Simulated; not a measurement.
## Energy ranking of TbSbC₂ structures

All numbers below come from DFT PBE, scalar-relativistic, plane waves, PAW, and for the lanthanide a 4f-in-core norm-conserving potential. Settings: cutoff 690 eV, Γ-centred meshes spaced at most about 0.3 Å⁻¹, and about 0.25 Å⁻¹ or finer for metals (2π included), Gaussian smearing. No spin polarisation.

The zero of energy is the elements' standard structures at the same level; no fitted shifts are applied.

Temperature and zero-point effects are left out. Only the structures computed here compete, so a lower one can exist. These runs have no spin–orbit coupling, which can matter for Sb. The reference form of C is held partly by dispersion forces, which this level lacks.

Invented guesses were relaxed alike, and ends that match in structure were merged. ΔE counts from the first row. Coordination counts C or Sb atoms around Tb (for each partner element, those within 1.25 times its shortest distance or 1.15 times the sum of covalent radii, where it is the nearest in units of that sum or under 1.3; a plus sign parts groups by distance over the sum of covalent radii). The ends were matched against large subsets of the Crystallography Open Database and the Materials Project, so a missing match doesn't prove that a structure is unreported.

```tsv
#	reached from	type and space group	atoms	Å³/atom	coordination	ΔE (meV/atom)	gap on mesh (eV)	in databases
1	LuCoC2 type (Amm2)	Amm2 (No. 38)	4	22.1	Tb 8	0	0.00	no match
2	AlAgS2 type (P3m1)	P3m1 (No. 156)	4	17.0	Tb 3+9	78	0.00	no match
3	random cell	P-3m1 (No. 164)	4	15.0	Tb 8	134	0.00	no match
4	random cell	Cmmm (No. 65)	4	24.0	Tb 4+8	201	0.00	no match
5	TbErTe2 type (P4/mmm)	P4/mmm (No. 123)	4	15.5	Tb 6+8	239	0.00	no match
```

The lowest: Space group Amm2 (No. 38), orthorhombic, a = 3.939 Å, b = 4.670 Å, c = 9.617 Å. Tb is surrounded by 4 C at 2.60 Å and 4 Sb at 3.17 Å; Sb has 2 C at 2.48 Å, 2 C at 2.95 Å and 4 Tb at 3.17 Å; C has 1 C at 1.29 Å, 1 Sb at 2.48 Å, 2 Tb at 2.60 Å and 1 Sb at 2.95 Å. Its energy over the elements is +0.56 eV/atom. The separate elements lie lower, so it is unstable against them. An observed structure of this formula, if there is one, may be missing.

```cif
data_structure
_symmetry_space_group_name_H-M 'Amm2'
_symmetry_Int_Tables_number 38
_cell_length_a 3.9394
_cell_length_b 4.6705
_cell_length_c 9.6173
_cell_angle_alpha 90.000
_cell_angle_beta 90.000
_cell_angle_gamma 90.000
_cell_volume 176.95
loop_
_atom_site_label
_atom_site_type_symbol
_atom_site_symmetry_multiplicity
_atom_site_Wyckoff_symbol
_atom_site_fract_x
_atom_site_fract_y
_atom_site_fract_z
_atom_site_occupancy
Tb1 Tb 2 a 0.00000 0.50000 0.37827 1
Sb1 Sb 2 b 0.50000 0.00000 0.46620 1
C1 C 4 e 0.50000 0.63839 0.21526 1
```

The second: Space group P3m1 (No. 156), trigonal, a = 3.604 Å, c = 6.033 Å. Around Tb lie 3 C at 2.34 Å, 3 C at 2.82 Å, 6 Tb at 3.60 Å and 6 Sb at 3.61–3.72 Å; around Sb lie 1 C at 2.02 Å, 3 C at 2.33 Å, 6 Sb at 3.60 Å and 6 Tb at 3.61–3.72 Å; around C on its first site lie 1 Sb at 2.02 Å and 3 Tb at 2.34 Å; around C on its second site lie 3 Sb at 2.33 Å and 3 Tb at 2.82 Å. Counting C or Sb atoms around Tb, the first has Tb 8 and the second has Tb 3+9. The first holds C–C pairs (shortest 1.29 Å); in the second the shortest C–C distance is 3.60 Å. Shaken at random and relaxed again, row 2 came back. Cells without such a test can be saddle points. Some types were kept out of the candidates beforehand, so the set may lack a known form.

The lanthanide is trivalent by construction, without f bands, f moments or other valences. The reference runs of the other elements, and any phases without the lanthanide, used 420 eV, which shifts energies against them by under 10 meV/atom. The lanthanide's reference is the lowest of its hcp, dhcp and fcc cells.
